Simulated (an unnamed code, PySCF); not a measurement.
# B2O2 (SMILES O=BB=O): properties at several levels of theory

**Molecular properties.** Highest occupied level: -14.72 eV (HF/def2-TZVPD, PySCF) [1]. Highest occupied level: -12.56 eV (M06-2X/def2-TZVPD, PySCF) [2]. Highest occupied level: -9.47 eV (PBE/def2-TZVPD, PySCF) [2]. Orbital gap: 15.51 eV (HF/def2-TZVPD, PySCF) [1]. Orbital gap: 11.03 eV (M06-2X/def2-TZVPD, PySCF) [2]. Orbital gap: 6.11 eV (PBE/def2-TZVPD, PySCF) [2]. Atomisation energy: 507.2 kcal/mol (CCSD(T)/CBS(cc-pVQZ,cc-pV5Z) + [CCSDT(Q) - CCSD(T)]/cc-pVTZ + core + X2C, the unnamed code) [3].

[1] gas phase, geometry ωB97X-D3(BJ)/def2-TZVP. [2] gas phase, geometry PBE0-D3(BJ)/def2-TZVP. [3] electronic, to ground-state atoms. No spin-orbit coupling.

Read each number with its level of theory.
